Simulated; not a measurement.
Input:

Relaxed hypothetical Rh (diamond):

```
CELL_PARAMETERS angstrom
      0.00000     5.43306     5.43306
      2.71653     2.71653     5.43306
      2.71653     2.71653     0.00000
ATOMIC_POSITIONS crystal
  Rh 0.00000 0.75000 0.75000
  Rh 0.50000 0.75000 0.75000
  Rh 0.00000 0.50000 0.50000
  Rh 0.50000 0.50000 0.50000
```

A phonon eigenvector at X = (0.5, 0.5, 0.0) is frozen into this cell: atom i moves by Q times the vector below, so Q is the largest atomic displacement, in Å. The cell is held. It is one choice among 2 degenerate patterns. (q is in reciprocal vectors of the primitive cell; the cell shown is doubled to hold the pattern.)

```json
[
 {"atom": "Rh1", "x": "-0.192", "y": "0.981", "z": "0.000"},
 {"atom": "Rh2", "x": "0.192", "y": "-0.981", "z": "0.000"},
 {"atom": "Rh3", "x": "-0.981", "y": "0.192", "z": "0.000"},
 {"atom": "Rh4", "x": "0.981", "y": "-0.192", "z": "0.000"}
]
```

These are PBEsol (plane waves to 420 eV, PAW, scalar-relativistic) values and carry that method's errors. k mesh 15×15×15 (Γ-centred), Fermi-Dirac smearing 0.05 eV. The energy includes the smearing's −TS. With partly filled bands, energies and forces of such displacements shift with the k mesh and the smearing. Rh is run without spin polarisation. Rh was placed on the diamond prototype; in this space group it isn't among the measured cells at hand, so it is a hypothetical phase, unless it forms under other conditions; the measured ambient cells at hand have space group No. 225. Rh was relaxed with its symmetry unable to fall. The zero of ΔE is the undisplaced structure.

The scan covers Q from -0.100 to 0.100 Å in 13 points.

Question: Which space group does the distorted structure have?

Answer: P222_1 (No. 17), lowered from Fd-3m.

Question: What harmonic wavenumber does the curvature at Q = 0 give?

Answer: 229 cm⁻¹.

(For displaced atoms, the force is minus the slope of the energy, and its curvature is a force constant, which sets phonon frequencies.)
